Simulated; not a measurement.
TiH$_{2}$:
```cif
data_H4Ti2
_chemical_formula_sum 'H4 Ti2'
_space_group_name_H-M_alt 'I4/mmm'
_space_group_IT_number 139
_space_group_name_Hall '-I 4 2'
_cell_length_a 3.20467
_cell_length_b 3.20467
_cell_length_c 4.19902
_cell_angle_alpha 90.000
_cell_angle_beta 90.000
_cell_angle_gamma 90.000
loop_
_atom_site_label
_atom_site_type_symbol
_atom_site_symmetry_multiplicity
_atom_site_Wyckoff_symbol
_atom_site_fract_x
_atom_site_fract_y
_atom_site_fract_z
_atom_site_occupancy
H1 H 4 d 0.00000 0.50000 0.25000 1
Ti1 Ti 2 a 0.00000 0.00000 0.00000 1
```
(The calculation used a cell of 3 atoms; values per cell refer to that cell.)

Relaxed at zero pressure with the unnamed program at the PBE level (PAW).

### Question
The volume is raised by 6 % and shape and atoms relax at that volume. What pressure results, and how do the axes share the change?

### Answer
-7.2 GPa; a 1.5 %, b 1.5 %, c 2.8 %; the energy rises by 10 meV/atom.

### Question
Give the new structure.

### Answer

Space group I4/mmm (No. 139); a = b = 3.2541 Å, c = 4.3167 Å, α = β = γ = 90.00°

```tsv
atom	site	symmetry	x	y	z
H	4d	-4m2	0.0000	0.5000	0.2500
Ti	2a	4/mmm	0.0000	0.0000	0.0000
```

The phase is kept; no other phase was compared at this pressure.

The workflow started from an entry of the Crystallography Open Database (COD), which files this formula under 2 space groups. Whether it is the stable phase at ambient conditions was not checked. The cell was relaxed with PBE under the symmetry of its start; whether a distortion lowers the energy is not shown. No spin polarisation was allowed.

Potentials: the later of the program's two PAW sets.
